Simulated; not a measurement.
HgTe in space group P3_221 (No. 154; Hg on 3a, Te on 3b), plane-wave PAW PBE. The conduction-band minimum lies at Γ, with 1 equivalent valley. Second derivatives d²E/dk² of the lowest band at one valley (eV·Å²), along Cartesian directions:

| direction | d²E/dk² |
|---|---|
| [100] | 8.095 |
| [010] | 8.095 |
| [001] | 28.78 |
| [110] | 8.095 |
| [101] | 18.45 |
| [011] | 18.45 |

Question: Find the principal effective masses, the density-of-states mass and the conductivity mass.

Answer: Off-diagonal terms follow from H_xy = H[110] − (H_xx + H_yy)/2, and m*/mₑ = 7.620 eV·Å² over each eigenvalue: 0.26, 0.94, 0.94. One valley's DOS mass (m₁m₂m₃)^(1/3) = 0.62, conductivity mass 3/(Σ 1/mᵢ) = 0.51 mₑ.

Question: What effective density of states Nc follows at 300 K for parabolic valleys?

Answer: Nc = 2.509e19 × 1 × (0.62)^(3/2) ≈ 1.2e19 cm⁻³.

The workflow started from a Materials Project entry (that database holds measured and hypothetical structures alike); the Crystallography Open Database copy checked does not list it. It is not the phase usual at ambient conditions (space group No. 216). The cell was relaxed with PBE under the symmetry of its start; of distortions, only those at the zone centre were tested. Scalar-relativistic: spin–orbit coupling is off unless named, which matters more the heavier the elements.

Potentials: the later of the program's two PAW sets.

Edges and masses are those of Kohn–Sham bands, whose gap is no quasiparticle gap.
